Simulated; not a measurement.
# SiSnTe3: competing structures

All numbers below come from an electronic-structure code, DFT PBE, scalar-relativistic, plane waves, PAW. Settings: cutoff 420 eV, Γ-centred meshes spaced at most about 0.3 Å⁻¹, and about 0.25 Å⁻¹ or finer for metals (2π included), Gaussian smearing. No spin polarisation.

Formation energies are uncorrected and refer to the elements' standard structures at the same level. The references include grey tin.

Temperature and zero-point effects are left out. Larger cells and other orderings weren't all tried, so the list isn't exhaustive. Weakly bound directions are ill-defined at this level, which has no dispersion term (P4mm at 37.5 Å³/atom), and this can change margins and order among such cells. Spin–orbit coupling, which can matter for Te, is left out. The zero gap of P4mm at 33.5 Å³/atom, P4mm at 37.5 Å³/atom, Pm-3m at 30.1 Å³/atom, Pm-3m at 36.4 Å³/atom may come from the functional, which often closes small gaps. The reference form of Te is held partly by dispersion forces, which this level lacks.

Invented guesses were relaxed alike, and ends that match in structure were merged. ΔE counts from the first row. Coordination counts Te atoms around Si and Sn (those within 1.25 times the shortest such distance or 1.15 times the sum of covalent radii, 1.27 where that leaves under three; a plus sign parts nearer from farther groups; the shortest distance is added where it exceeds 1.18 times the sum of covalent radii). The ends were matched against large subsets of the Crystallography Open Database and the Materials Project, so a missing match doesn't prove that a structure is unreported.

```tsv
#	reached from	type and space group	atoms	Å³/atom	coordination	ΔE (meV/atom)	gap on mesh (eV)	in databases
1	VPbO3 type (P4mm)	P4mm (No. 99)	5	33.5	Si 1+4, Sn 4+4	0	0.00	no match
2	PrBPt3 type (P4mm)	P4mm (No. 99)	5	37.5	Si 1+4, Sn 4+4	17	0.00	no match
3	KCoF3 type (Pm-3m)	cubic perovskite, Pm-3m (No. 221)	5	30.1	Si 6, Sn 12 from 3.8 Å	221	0.00	no match
4	NaIO3 type (Cmmm)	Cmmm (No. 65)	5	39.0	Si 2, Sn 6	480	0.00	no match
5	random cell	P4/mmm (No. 123)	5	43.3	Si 4 from 3.0 Å, Sn 2	585	0.00	no match
6	random cell	P-62m (No. 189)	5	39.1	Si 6+6 from 4.0 Å, Sn 3+3	605	0.00	no match
7	Yb3SnO type (Pm-3m)	Pm-3m (No. 221)	5	36.4	Si 12 from 4.0 Å, Sn 6	789	0.00	no match
```

The lowest: Space group P4mm (No. 99), tetragonal, a = 5.096 Å, c = 6.457 Å. Si is surrounded by 1 Te at 2.48 Å and 4 Te at 2.74 Å; around Sn lie 4 Te at 3.17 Å and 4 Te at 3.76 Å; around Te on a site of symmetry 2mm lie 2 Si at 2.74 Å and 2 Sn at 3.17 Å; Te on a site of symmetry 4mm has 1 Si at 2.48 Å and 4 Sn at 3.76 Å. Its energy over the elements is +0.06 eV/atom. The separate elements lie lower, so it is unstable against them. An observed structure of this formula, if there is one, may be missing.

```
Si Sn Te
1.0
     5.09601    0.00000    0.00000
     0.00000    5.09601    0.00000
     0.00000    0.00000    6.45695
Si Sn Te
1 1 3
Direct
  0.00000 0.00000 0.01296
  0.50000 0.50000 0.56559
  0.50000 0.00000 0.85686
  0.00000 0.50000 0.85686
  0.00000 0.00000 0.39773
```

The second: Space group P4mm (No. 99), tetragonal, a = 5.089 Å, c = 7.229 Å. Si is surrounded by 1 Te at 2.43 Å, 4 Te at 2.73 Å and 4 Sn at 3.70 Å; Sn has 4 Te at 3.15 Å, 4 Si at 3.70 Å and 4 Te at 3.92 Å; around Te on a site of symmetry 2mm lie 2 Si at 2.73 Å, 2 Sn at 3.15 Å and 4 Te at 3.60 Å; around Te on a site of symmetry 4mm lie 1 Si at 2.43 Å and 4 Sn at 3.92 Å. Counting Te atoms around Si and Sn, the first and the second both have Si 1+4, Sn 4+4. Cells relaxed within their symmetry can be saddle points. Some structure types and database cells were kept out of the candidates from the start, so a known form may be missing.
